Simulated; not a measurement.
Ferromagnetic FeO (rock salt, with a slight rhombohedral distortion) at seven volumes, the unnamed program at the PBEsol level (PAW), shape and atoms relaxed at each. One row is withheld.

```csv
V (Å³/atom),P (GPa)
8.704,?
8.991,14.30
9.278,6.84
9.565,0.00
9.852,-5.79
10.139,-10.70
10.426,-14.80
```

**Question.** Fit the shown pressures and predict the withheld one.

**Answer.** P = (3/2)B₀(x^(7/2) − x^(5/2))[1 + (3/4)(B′ − 4)(x − 1)] with x = (V₀/V)^(2/3). Least squares on the six rows gives V₀ = 9.566 Å³/atom, B₀ = 205 GPa, B′ = 3.99. At V = 8.704, x = 1.0650 and P = 23.38 GPa. The run itself gave 21.44 GPa. Its iron moment is down to 3.41 μB, from 3.51 μB at the next volume and 3.56 μB at zero pressure, so the electronic state changes under compression, which a fit to the larger volumes can't foresee.

Ideal rock salt is Fm-3m; the cell relaxed at zero pressure is very slightly distorted, to R-3m. The cell was relaxed with PBEsol under the symmetry of its start. The final state is ferromagnetic, chosen from 4 collinear starts compared on coarse meshes (ties went to the first, and starts can fall back to one state), not a proven ground state. Textbook magnetic order: antiferromagnetic. No Hubbard U is applied.

Potentials: the later of the program's two PAW sets.
